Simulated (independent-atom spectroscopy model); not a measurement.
**X-ray reflectivity of TiSi₂ / Bi₂Se₃ / WS₂ / Si**

Model calculation of the specular X-ray reflectivity by Parratt recursion with Névot-Croce roughness and Henke factors; no beam divergence or background; θ is the grazing angle of incidence, not 2θ. Photon energy 8047.8 eV; layers from the top.

```
 layer  density (g/cm³)  thickness (nm)  roughness of its top (nm)
 TiSi₂             4.01            1.81                       0.33
Bi₂Se₃             6.12            52.4                        0.3
   WS₂             7.36            2.77                       0.92
    Si             2.33       substrate                       0.63
```

(θ (°), log₁₀ R): (0.070, -0.01), (0.090, -0.02), (0.110, -0.02), (0.130, -0.03), (0.150, -0.03), (0.170, -0.04), (0.190, -0.05), (0.210, -0.05), (0.230, -0.07), (0.250, -0.08), (0.270, -0.10), (0.290, -0.14), (0.310, -0.24), (0.330, -0.51), (0.350, -0.83), (0.370, -0.89), (0.390, -1.31), (0.410, -1.20), (0.430, -1.42), (0.450, -1.75), (0.470, -1.45), (0.490, -1.87), (0.510, -2.05), (0.530, -1.69), (0.550, -2.09), (0.570, -2.51), (0.590, -1.93), (0.610, -2.14), (0.630, -3.09), (0.650, -2.26), (0.670, -2.18), (0.690, -2.93), (0.710, -2.82), (0.730, -2.34), (0.750, -2.63), (0.770, -3.85), (0.790, -2.70), (0.810, -2.58), (0.830, -3.24), (0.850, -3.45)

The reflectivity stays below one half from 0.33° on. Away from its ends the grid shows 7 minima deeper than 0.02 in log₁₀ R, and log₁₀ R is -3.5 at 0.85°. Above the critical angle this step would barely resolve the fastest fringes.
